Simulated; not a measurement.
Ag₂O (Pn-3m), relaxed and computed with several functionals (plane waves, PAW).

```
functional  a (Å)  gap (eV)  B₀ by P(V) fit (GPa)
----------  -----  --------  --------------------
PBEsol      4.706      none                  87.7
LDA         4.637      0.11                   103
HSE06       4.790      1.11                  72.4
PBE         4.812      none                  70.0
```

Unstable at this level: Ag2O, Pn-3m (Ag on 4c, O on 2a) with PBEsol; Ag2O, Pn-3m (Ag on 4c, O on 2a) with LDA. All cells were relaxed under the symmetry of their starts (and spin orders); stability against distortions was not tested throughout. Rows with no word on spin ran without spin polarisation. Scalar-relativistic: spin–orbit coupling is off unless named, which matters more the heavier the elements.

Potentials: the later of the program's two PAW sets.

The program is a plane-wave DFT code.
